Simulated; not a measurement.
W₂NS₂:
```
CELL_PARAMETERS angstrom
      3.03226     0.00000     0.00000
     -1.51613     2.62602     0.00000
      0.00000     0.00000    38.00000
ATOMIC_POSITIONS crystal
  S  0.00000 0.00000 0.42177
  W  0.66667 0.33333 0.46338
  N  0.00000 0.00000 0.50000
  W  0.33333 0.66667 0.53662
  S  0.00000 0.00000 0.57823
```
Free-standing layer in the xy plane with vacuum along z and no interaction between images.

In-plane strain on the r²SCAN+D4-relaxed layer, atoms relaxed; DFT-r²SCAN+D4 with PAW potentials. Strained cells keep their symmetry and size, so buckling under compression is not allowed; words on stability below refer to the unstrained layer.

```csv
strain x / y (%),ΔE (meV/atom),tension xx (N/m),tension yy (N/m),thickness (Å),work function (eV)
-2 / -2,15.2,-8.09,-8.09,6.03,3.83
-1 / 0,(withheld),(withheld),(withheld),(withheld),(withheld)
0 / 0,0.0,0.00,0.00,5.95,3.77
1 / 0,1.3,2.56,1.11,5.93,3.76
2 / 2,(withheld),(withheld),(withheld),(withheld),(withheld)
```

Task: Complete the blanks.

Result: 
- -1 / 0, ΔE (meV/atom): 1.3
- -1 / 0, tension xx (N/m): -2.63
- -1 / 0, tension yy (N/m): -1.20
- -1 / 0, thickness (Å): 5.97
- -1 / 0, work function (eV): 3.78
- 2 / 2, ΔE (meV/atom): 14.2
- 2 / 2, tension xx (N/m): 6.70
- 2 / 2, tension yy (N/m): 6.70
- 2 / 2, thickness (Å): 5.86
- 2 / 2, work function (eV): 3.76

Space group P-3m1 (M2XT2 MXene (hcp sites)-type). The layer was typed in or built on a layer type; whether it exists free-standing was not checked. The cell was relaxed with r²SCAN+D4 under the symmetry of its start; its stability against distortions is not shown here. The workflow began spin-polarised and lost its moments. Spin–orbit coupling is left out wherever it is not named.

Potentials: the later of the program's two PAW sets.
